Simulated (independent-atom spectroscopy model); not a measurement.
## GdAlGe: ion backscattering

Material: GdAlGe, density 6.881 g/cm³ (from a DFT-relaxed cell). Calculated for a thin film: kinematic factor at the mean atomic weight, Rutherford cross section in the laboratory frame with L'Ecuyer screening, area = atoms × cross section. Energy loss, isotope splitting and nuclear resonances are left out, resolution is ideal, and atoms about as light as the ion give no peak.

Conditions: 2 MeV ⁷Li ions, scattering angle 165°.

```tsv
energy (keV)	assignment	relative intensity	kinematic factor	cross section (b/sr)
702	Al	3.7	0.3511	0.444
1366	Ge	24.9	0.6832	3.01
1678	Gd	100.0	0.8390	12.1
```
